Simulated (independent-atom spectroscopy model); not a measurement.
**X-ray reflectivity of SrTiO₃ / ZrN / ZrO₂ / Si**

Simulated: specular X-ray reflectivity by Parratt recursion with Névot-Croce roughness and Henke factors; no beam divergence or background; θ is the grazing angle of incidence, not 2θ. Photon energy 8047.8 eV; layers from the top.

```tsv
layer	density (g/cm³)	thickness (nm)	roughness of its top (nm)
SrTiO₃	5.03	36.5	0.74
ZrN	6.73	9.7	0.93
ZrO₂	5	55.4	0.34
Si	2.33	substrate	0.13
```

```
θ (°)  log₁₀ R
 0.06    -0.01
 0.07    -0.01
 0.08    -0.01
 0.09    -0.01
  0.1    -0.01
 0.11    -0.02
 0.12    -0.02
 0.13    -0.02
 0.14    -0.02
 0.15    -0.02
 0.16    -0.02
 0.17    -0.03
 0.18    -0.03
 0.19    -0.03
  0.2    -0.03
 0.21    -0.04
 0.22    -0.04
 0.23    -0.04
 0.24    -0.05
 0.25    -0.05
 0.26    -0.06
 0.27    -0.07
 0.28    -0.08
 0.29    -0.10
  0.3    -0.14
 0.31    -0.22
 0.32    -0.52
 0.33    -0.71
 0.34    -0.50
 0.35    -0.57
 0.36    -1.16
 0.37    -1.81
 0.38    -1.23
 0.39    -0.82
  0.4    -0.84
 0.41    -1.16
 0.42    -1.45
 0.43    -2.12
 0.44    -2.11
 0.45    -1.40
 0.46    -1.39
 0.47    -1.52
 0.48    -1.46
 0.49    -1.61
  0.5    -2.32
 0.51    -2.34
 0.52    -1.98
 0.53    -2.19
 0.54    -2.15
 0.55    -1.87
 0.56    -1.99
 0.57    -2.52
 0.58    -2.32
 0.59    -2.06
  0.6    -2.24
 0.61    -2.56
 0.62    -2.31
 0.63    -2.27
 0.64    -2.81
 0.65    -3.24
```

The reflectivity stays below one half from 0.32° on. Away from its ends the grid shows 8 minima deeper than 0.02 in log₁₀ R, and log₁₀ R is -3.2 at 0.65°.
